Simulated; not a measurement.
Consider the following.

La2O3:
```
La2O3
1.0
   -5.68931     5.68931     5.68931
    5.68931    -5.68931     5.68931
    5.68931     5.68931    -5.68931
La O
16 24
Direct
  0.72109   0.47109   0.25000
  0.27891   0.52891   0.75000
  0.77891   0.02891   0.75000
  0.22109   0.97109   0.25000
  0.25000   0.72109   0.47109
  0.75000   0.27891   0.52891
  0.75000   0.77891   0.02891
  0.25000   0.22109   0.97109
  0.47109   0.25000   0.72109
  0.52891   0.75000   0.27891
  0.02891   0.75000   0.77891
  0.97109   0.25000   0.22109
  0.50000   0.00000   0.00000
  0.50000   0.50000   0.50000
  0.00000   0.00000   0.50000
  0.00000   0.50000   0.00000
  0.48927   0.75877   0.02658
  0.51073   0.24123   0.97342
  0.23219   0.46269   0.47342
  0.76781   0.53731   0.52658
  0.01073   0.03731   0.26950
  0.98927   0.96269   0.73050
  0.26781   0.74123   0.23050
  0.73219   0.25877   0.76950
  0.02658   0.48927   0.75877
  0.97342   0.51073   0.24123
  0.47342   0.23219   0.46269
  0.52658   0.76781   0.53731
  0.26950   0.01073   0.03731
  0.73050   0.98927   0.96269
  0.23050   0.26781   0.74123
  0.76950   0.73219   0.25877
  0.75877   0.02658   0.48927
  0.24123   0.97342   0.51073
  0.46269   0.47342   0.23219
  0.53731   0.52658   0.76781
  0.03731   0.26950   0.01073
  0.96269   0.73050   0.98927
  0.74123   0.23050   0.26781
  0.25877   0.76950   0.73219
```

This is the r²SCAN-relaxed structure.

All from r²SCAN (plane waves, PAW), unless another level is named. Give the hole effective mass.

1.8 mₑ (isotropic).

What about the electron effective mass?

0.68 mₑ (isotropic).

And the band gap?

3.88 eV (indirect).

Next, the formation energy from the elements (no fitted shifts)?

-3.65 eV/atom.

Space group Ia-3 (bixbyite). The first step of the workflow began from a Materials Project structure, measured or hypothetical; the Crystallography Open Database files this formula in space group No. 206, but the cells were not matched. It is not the phase usual at ambient conditions (space group No. 164). The r²SCAN relaxation kept the symmetry of its start; its stability against distortions is not shown here. The references are the lowest solids computed at this level, not always the standard phases (solids in place of the gases). Spin–orbit coupling is left out wherever it is not named.

Potentials: the earlier of the program's two PAW sets. The files were generated under PBE; for other functionals the program regenerates the frozen cores, and for LDA and PBEsol the local potential too.
